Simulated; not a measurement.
The relaxed structure here is a generated cell of ScPt: the first start was made by placing the elements on the sites of a structure type, and the end was not matched to a known phase here, so it may be hypothetical.

The end point of a relaxation of ScPt. These are PBEsol (plane waves to 420 eV, PAW, scalar-relativistic) values and carry that method's errors.

```xyz
4
Lattice="4.2879 0.0000 0.0000 -2.1440 3.7134 0.0000 0.0000 0.0000 5.5157" Properties=species:S:1:pos:R:3 pbc="T T T"
Sc     0.0000     2.4756     3.7549
Sc     2.1440     1.2378     1.7608
Pt     0.0000     2.4756     0.9641
Pt     2.1440     1.2378     4.5516
```

Question: Determine the symmetry and give the standard cell with its independent sites.

Answer: Space group P-3m1 (No. 164); a = 4.288 Å, b = 4.288 Å, c = 5.516 Å, α = 90.00°, β = 90.00°, γ = 120.00°

```tsv
atom	site	symmetry	x	y	z
Sc	2d	3m.	0.6667	0.3333	0.3192
Pt	2d	3m.	0.3333	0.6667	0.1748
```

Question: Give the shortest distances between elements (the closest pairs, up to four, under 3.6 Å).

Answer: Pt–Sc 2.60 Å; Pt–Pt 3.14 Å; Sc–Sc 3.18 Å.

```yaml
volume_per_atom: 21.96 Å³
band_gap: no gap (metallic)
Density of states at the Fermi level: about 0.66 states/eV/atom (0.05 eV Fermi–Dirac broadening, 13×13×9 k-mesh)
```

No spin polarisation in the result.

The run could not lose the symmetry of its start, so the end can be a saddle point.

It was reached from a disturbed copy of a P6₃/mmc (No. 194) cell, against which it lies -0.10 eV/atom.
